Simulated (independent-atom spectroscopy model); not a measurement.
BaSrGd₄O₈: X-ray fluorescence

Material: BaSrGd₄O₈, density 7.314 g/cm³ (from a DFT-relaxed cell). Calculated with the Sherman equation for a thick sample under monochromatic light: primary fluorescence only, ideal detector. Only a fixed set of main lines is modelled (Kα, Kβ; from Sc Lℓ, Lη, Lα, Lβ1-4,6,15, Lγ1-3; from Gd Mα and Mβ, which are rough), and Siegbahn partners within 80 eV are merged at their weighted mean. Lines under 1 keV or 0.3 % are left out.

Conditions: 30 keV photons, incidence 30°, take-off 60° from the surface.

| energy (keV) | assignment | relative intensity | depth (μm) |
| --- | --- | --- | --- |
| 4.465 | Ba Lα1,2 | 0.98 | 2.7 |
| 4.827 | Ba Lβ1 | 0.73 | 3.3 |
| 4.897 | Ba Lβ3,4 | 0.61 | 3.4 |
| 5.362 | Gd Lℓ | 0.60 | 3.5 |
| 6.054 | Gd Lα1,2 | 16.8 | 4.1 |
| 6.687 | Gd Lβ4 | 4.4 | 5.2 |
| 6.713 | Gd Lβ1 | 14.1 | 5.3 |
| 6.832 | Gd Lβ3 | 6.6 | 5.5 |
| 7.102 | Gd Lβ2,15 | 4.1 | 6.0 |
| 7.790 | Gd Lγ1 | 1.9 | 4.1 |
| 8.098 | Gd Lγ2,3 | 1.8 | 3.6 |
| 14.142 | Sr Kα1,2 | 100.0 | 11 |
| 15.832 | Sr Kβ1,3 | 19.8 | 14 |
| 16.085 | Sr Kβ2 | 2.6 | 15 |

The depth is the 1/e sampling depth of each line in this geometry.

No peak is listed for O: its lines are not excited, lie outside the range or fall under the cut.
